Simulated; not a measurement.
A starting guess for Co2Si:

```yaml
crystal:
  lattice:
    - [3.44977, 0.00000, 0.00000]
    - [0.00000, 3.44977, 0.00000]
    - [0.00000, 0.00000, 5.26382]
  atoms:
    - { symbol: Co, position: [0.00000, 0.00000, 0.00000], spin: 3.0 }
    - { symbol: Co, position: [0.50000, 0.50000, 0.00000], spin: 3.0 }
    - { symbol: Co, position: [0.50000, 0.00000, 0.27000], spin: 3.0 }
    - { symbol: Co, position: [0.00000, 0.50000, 0.73000], spin: 3.0 }
    - { symbol: Si, position: [0.50000, 0.00000, 0.70000] }
    - { symbol: Si, position: [0.00000, 0.50000, 0.30000] }
```

What pressure and largest force component does PBE in a plane-wave PAW code find here?

33.0 GPa and 4.03 eV/Å.

Cell and atoms are relaxed under the start's symmetry. What changes?

The volume grows by 9.7 % and the energy changes by -330 meV/atom; space group P4/nmm. Structure at the end of this first relaxation, on a coarse k-mesh:
```yaml
crystal:
  lattice:
    - [3.45874, 0.00000, 0.00000]
    - [0.00000, 3.45874, 0.00000]
    - [0.00000, 0.00000, 5.74316]
  atoms:
    - { symbol: Co, position: [0.00000, 0.00000, 0.00000] }
    - { symbol: Co, position: [0.50000, 0.50000, 0.00000] }
    - { symbol: Co, position: [0.50000, 0.00000, 0.34282] }
    - { symbol: Co, position: [0.00000, 0.50000, 0.65718] }
    - { symbol: Si, position: [0.50000, 0.00000, 0.73487] }
    - { symbol: Si, position: [0.00000, 0.50000, 0.26513] }
```

A made-up cell: these elements were put on the sites of a structure type; neither database checked (COD, Materials Project) lists it. COD files the formula under space group No. 62, so this cell is another polymorph or a model. Whether it is the stable phase at ambient conditions was not checked. The cell was relaxed with PBE under the symmetry of its start; whether a distortion lowers the energy is not shown. The runs shown start from the moments given; the last run of the workflow is ferromagnetic, chosen from 3 collinear starts compared on coarse meshes (ties went to the first, and starts can fall back to one state), not a proven ground state.

Potentials: the earlier of the program's two PAW sets.
